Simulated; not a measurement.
The current through a thin insulator falls as exp(−2kd), with k the slowest decay constant of states in the gap.

α-quartz SiO2 serves as the reference. The Fermi level is put at mid-gap. Of the planes computed for each crystal, the one with the slowest decay is listed. Wanted: the thickness for 8 decades of attenuation, and how many decades a 1.5 nm film gains over the reference.

Computed with a plane-wave PAW program. plane, in the cell as filed, gap, decay constant k, slowest state: r²SCAN, complex band structure, on cells taken as filed or relaxed beforehand.

Not checked to be the ambient phase: ZnS (P3m1, hP28). No claim is made that these are known or stable phases: MgSe (wurtzite). Spin–orbit coupling is left out unless named; in separate runs it moves the gap by MgSe (wurtzite) −0.10 eV (r²SCAN), CdTe −0.26 eV (r²SCAN); it moves the gap of CdS by under 0.05 eV.

Working rules: decades per nm = 2k × 10 Å/ln 10 = 8.686 k; thickness = 8/(decades per nm); extra decades of a 1.5 nm film = 1.5 × (row − reference).

| crystal | plane, in the cell as filed | gap on the mesh (eV) | k at mid-gap (1/Å) | planes computed | slowest state | decades per nm | thickness (nm) | decades beyond the reference |
|---|---|---|---|---|---|---|---|---|
| α-quartz SiO2, reference | (110) | 6.60 | 0.503 | 3 | at Γ | 4.369 | 1.83 | 0.0 |
| ZnS (P3m1, hP28) | (001) | 2.73 | 0.174 | 1 | at Γ | ? | ? | ? |
| MgSe (wurtzite) | (100) | 3.36 | 0.221 | 1 | at Γ | ? | ? | ? |
| CdS (wurtzite) | (100) | 1.62 | 0.128 | 1 | at Γ | 1.112 | 7.19 | −4.9 |
| CdTe (zinc blende) | (111) | 1.16 | 0.079 | 3 | at Γ | ? | ? | ? |

Problem. What belongs in the gaps?

Solution. 
- CdTe: decades per nm: 8.686 × 0.079 = 0.686; thickness: 8/0.686 = 11.66 nm; decades beyond the reference: 1.5 × (0.686 − 4.369) = −5.5.
- MgSe (wurtzite): decades per nm: 8.686 × 0.221 = 1.920; thickness: 8/1.920 = 4.17 nm; decades beyond the reference: 1.5 × (1.920 − 4.369) = −3.7.
- ZnS (P3m1, hP28): decades per nm: 8.686 × 0.174 = 1.511; thickness: 8/1.511 = 5.29 nm; decades beyond the reference: 1.5 × (1.511 − 4.369) = −4.3.

Ranking by decades per nm, highest first: α-quartz SiO2 (4.369 ± 0.26), MgSe (wurtzite) (1.920 ± 0.12), ZnS (P3m1, hP28) (1.511 ± 0.091), CdS (1.112 ± 0.067), CdTe (0.686 ± 0.041). The ± follows from allowances picked for this note (decay constant k 6 %), carried to first order and added in quadrature; ≈ joins neighbours closer than their two ± added in quadrature. On this figure 0 of 4 candidates do clearly better than the reference.

The gaps are the functional's own, as a rule smaller than measured ones, and k shrinks with them; planes not computed could decay more slowly; interface matching and symmetry filtering by the electrodes are not included. Where several phases of a formula are at hand, those over 0.1 eV/atom above the lowest were not drawn (by r²SCAN where it compared them, else by the largest value; a layered or molecular lowest phase counts only with a dispersion term); other phases could lie lower still. Crystals of Pb, Bi, Tl or Hg, those whose gap spin–orbit coupling moves by over 0.3 eV, and those of Te, I or Sb with no such test at hand were not drawn. Rows were sampled with a lean to familiar crystals, related or not, whatever their agreement with measurement; tables with many equal figures were not kept. Limits of the draw: gap over 1 eV, no layered crystals, primitive or conventional cells alone; no unfamiliar magnets, and cubic perovskites only if shown or known to be stable. As a rule kept out of such tables: 4f compounds, open-shell compounds run without a Hubbard term, cells found unstable in the tests at hand, cells close to a higher symmetry, and runs set to a pressure or over 12 % in volume from the crystal's fullest run.
